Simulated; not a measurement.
Bi3Ru, settings compared

input.yaml:

```yaml
crystal:
  lattice:
    - [5.17297215, 0.0, 0.0]
    - [0.0, 5.17297215, 0.0]
    - [0.0, 0.0, 5.17297215]
  atoms:
    - { symbol: Ru, position: [0.0, 0.0, 0.0] }
    - { symbol: Bi, position: [0.5, 0.0, 0.0] }
    - { symbol: Bi, position: [0.0, 0.5, 0.0] }
    - { symbol: Bi, position: [0.0, 0.0, 0.5] }
  symmetry: { tolerance: 0.0003 }
kpoints:
  mp_grid: { grid: [4, 4, 4], shift: [0, 0, 0] }
magnetization:
  spin_polarized: false
scf:
  occupations: { method: fermi_dirac, width: 0.0615 }
hamiltonian:
  pseudopotentials: { kind: paw }
  xc: r2scan
basis:
  ecutwfc: 500
output:
  forces: true
  stress: true
  eigenvalues: true
relax:
  max_steps: 40
  cell: {}
```

Launch command:

```bash
dft run input.yaml --threads 1 --pin off --max-ram 2560MiB --backend cpu --events-out ev --progress --plain --runs-dir out
```

Origin of the cell: a known structure type with other elements, at an estimated volume, so it need not be a known compound.

Output of this run (shortened):

```
Pseudopotentials: kind: paw
Pseudopotential: Ru, paw, valence charge 16, recommended cutoff 500 eV (meta_gga), Ru.paw
Pseudopotential: Bi, paw, valence charge 15, recommended cutoff 500 eV (meta_gga), Bi.paw
Functional definition: r2SCAN
  exchange = r2scan_x(k0 = k0, k1 = k1, a1 = a1)
  correlation = r2scan_c
Crystal: 4 atoms, lattice volume = 138.427 Å³
Basis set: ecut = 500 eV, 3431 PW (Γ), exchange–correlation on 160×160×160 points (64 copies of the dense FFT grid, shifted against one another)
Bands: 37, of which v1, the nominal top of the filled ones, is band 31 counted from 1 (30 counted from 0)
Symmetry: 48 space group operations
Space group: Pm-3m (ITA 221), of the structure as read, at distance tolerance 1.6e-3 Å
[… 7 lines left out …]
Initial density: superposition of atomic densities (neutral atoms: chi_scale 0, normalization atom), corrected by the library's trained network
Functional: x = r2scan, c = r2scan; τ floored in thin density (d = 2e-4 eV/Å³)
SCF iter   1: F=—  HF=-43120.717852 eV  Δρ=6.85e-3  dr2=6.88e-2  dr2_τ=1.86e-2
SCF iter   2: F=—  HF=-43120.756677 eV  Δρ=2.27e-3  dr2=1.33e-2  dr2_τ=1.66e-3  defer=4
SCF iter   3: F=—  HF=-43120.755133 eV  Δρ=1.84e-3  dr2=1.07e-2  dr2_τ=5.39e-5  defer=4
SCF iter   4: F=—  HF=-43120.754923 eV  Δρ=9.47e-4  dr2=1.88e-3  dr2_τ=1.11e-5  defer=4
SCF iter   5: F=—  HF=-43120.754904 eV  Δρ=3.33e-4  dr2=1.70e-4  dr2_τ=5.71e-6  defer=4
SCF iter   6: F=—  HF=-43120.754914 eV  Δρ=9.14e-5  dr2=1.82e-5  dr2_τ=4.96e-7  defer=4
SCF iter   7: F=—  HF=-43120.754894 eV  Δρ=1.39e-5  dr2=3.63e-7  dr2_τ=1.93e-8  defer=4
SCF iter   8: F=-43120.754895 eV  HF=-43120.754895 eV  Δρ=3.72e-6  dr2=3.00e-8  dr2_τ=1.01e-9
relax step   1: F+E_penalty+E_count = -43120.754895 eV  Δ(F+E_penalty+E_count) = +0.000e0 eV  max|allowed force component| = 0.0 eV/Å  Δτ_max = 0.0000 Å  P = +4.880 GPa  Ω = 138.427 Å³  (8 SC […]
relax step   2: F+E_penalty+E_count = -43120.799462 eV  Δ(F+E_penalty+E_count) = -4.457e-2 eV  max|allowed force component| = 0.0 eV/Å  Δτ_max = 0.0000 Å  P = -3.129 GPa  Ω = 159.675 Å³  ener […]
relax step   3: F+E_penalty+E_count = -43120.906593 eV  Δ(F+E_penalty+E_count) = -1.071e-1 eV  max|allowed force component| = 0.0 eV/Å  Δτ_max = 0.0000 Å  P = -0.459 GPa  Ω = 150.641 Å³  ener […]
relax step   4: F+E_penalty+E_count = -43120.908667 eV  Δ(F+E_penalty+E_count) = -2.074e-3 eV  max|allowed force component| = 0.0 eV/Å  Δτ_max = 0.0000 Å  P = -0.028 GPa  Ω = 149.433 Å³  ener […]
relax step   5: F+E_penalty+E_count = -43120.911259 eV  Δ(F+E_penalty+E_count) = -2.592e-3 eV  max|allowed force component| = 0.0 eV/Å  Δτ_max = 0.0000 Å  P = -0.016 GPa  Ω = 149.433 Å³  stress off target by 1.60e-2 GPa […]
SCF 5 converged in 9 iterations: F = -43120.911259 eV  dr2 = 1.03e-11
basis re-selected at this cell: Δ(F+E_penalty+E_count) = -2.592e-3 eV, ΔP = +0.012 GPa vs the last step (what re-selecting the basis moved, of the pressure what is left beyond the Pulay corre […]
SCF converged after 9 iterations
Free energy (F): -43120.911259 eV
Harris-Foulkes:  -43120.911259 eV  (|F-HF|=7.28e-12)
Internal energy: -43120.812094 eV  (E = F + TS)
E sigma→0 (E₀):  -43120.861676 eV
Entropy (-TS):   -0.099166 eV (-24.791 meV/atom)
Fermi energy:    8.026309 eV
--- Per-component energies (eV) ---
  E_band       = -741.522135
  E_kinetic    = 1420.506094
  E_local      = -8778.644693  (includes V_loc(G=0)·N_el)
  E_nonlocal   = 2032.151019
  E_hartree    = 3192.924631
  E_xc         = -602.164552
  E_vxc        = -730.695640  (∫ρ·V_xc dr)
  E_paw        = -35549.563860  (= ΣΔE_a)
  E_vpaw       = -1122.355173  (= ΣTr[D̂ρ^β])
  E_aug_tail   = -0.000694  (compensation charges beyond the density's cutoff)
  E_vtau       = 51.667629  (kinetic-family band-sum trace: ∫τ·v_τ [+ j·A + Jᵃ·Aᵃ] dr)
  E_ewald      = -4838.335724
  E_core_change = 2.315686  (= ΣΔE_core)
  E_smearing   = -0.099166  (= −TS)
  Σ components = -43120.911259   (vs F -43120.911259, Δ=0.00e0)
--- Forces (eV/Å), atoms counted from 1 ---
  atom   1  Ru    -0.000000    -0.000000     0.000000
  atom   2  Bi     0.000000     0.000000    -0.000000
  atom   3  Bi     0.000000     0.000000     0.000000
  atom   4  Bi    -0.000000     0.000000     0.000000
  max |Σ_I F_I| component: 0.0 eV/Å
--- Stress (GPa, compression-positive) ---
       -0.015977       0.000000      -0.000000
        0.000000      -0.015977      -0.000000
       -0.000000      -0.000000      -0.015977
  P = ⅓ Tr σ = -0.0160 GPa (-0.160 kbar)
--- Relaxed structure (4 steps of the walk, 4 accepted, 1 SCFs on fresh bases) ---
  F+E_penalty+E_count = -43120.911259 eV   max|allowed force component| = 0.0 eV/Å   (the final SCF, on the basis selected at the relaxed cell)
  cell:  # Å, volume = 149.4332 Å³
    - [5.306592, 0.0, 0.0]
    - [0.0, 5.306592, 0.0]
    - [0.0, 0.0, 5.306592]
  atoms:
    - { symbol: Ru, position: [0.0, 0.0, 0.0] }
    - { symbol: Bi, position: [0.5, 0.0, 0.0] }
    - { symbol: Bi, position: [0.0, 0.5, 0.0] }
    - { symbol: Bi, position: [0.0, 0.0, 0.5] }
```

The same input was run again with these changes:

1. `scf.mixing.preconditioner` default → kerker; `hamiltonian.hubbard` default → { sites: [{ species: Ru, l: d, u_eff: 3.0 }], double_counting: amf }
2. `accuracy` default → low; `hamiltonian.hubbard` default → { sites: [{ species: Ru, l: d, u_eff: 6.0 }], double_counting: amf }
3. `basis.ecutwfc` 500 → "500 eV"
4. `hamiltonian.xc` r2scan → gga; `scf.max_iter` default → 80

| run | end | SCF iterations | volume (Å³/atom) | max force component (eV/Å) | moment (μB) | ΔE(σ→0) (meV/atom) |
| --- | --- | --- | --- | --- | --- | --- |
| base | converged | 43 | 37.36 | 0.000 | – | 0 |
| 1 | converged | 47 | 37.32 | 0.000 | – | – |
| 2 | converged | 40 | 38.55 | 0.000 | – | – |
| 3 | converged | 43 | 37.36 | 0.000 | – | 0.00 |
| 4 | input refused | 0 | – | – | – | – |

Energies are compared only where functional, datasets, charge and starting cell are the same.

Not properties of the system: run 2 (too coarse or loose: `accuracy` = low).

Caveats of the base run: no moments, though an odd count or open d shells may carry them; no spin-orbit coupling, though heavy elements are present; the k mesh is coarse if the cell is a metal; the relaxation held the start's symmetry, so the end may be a saddle point.

Time of the base run: 24 s on 1 thread of Intel(R) Xeon(R) 6975P-C (Granite Rapids), with other jobs on the host, peak memory 0.74 GiB, from the program's own first density.
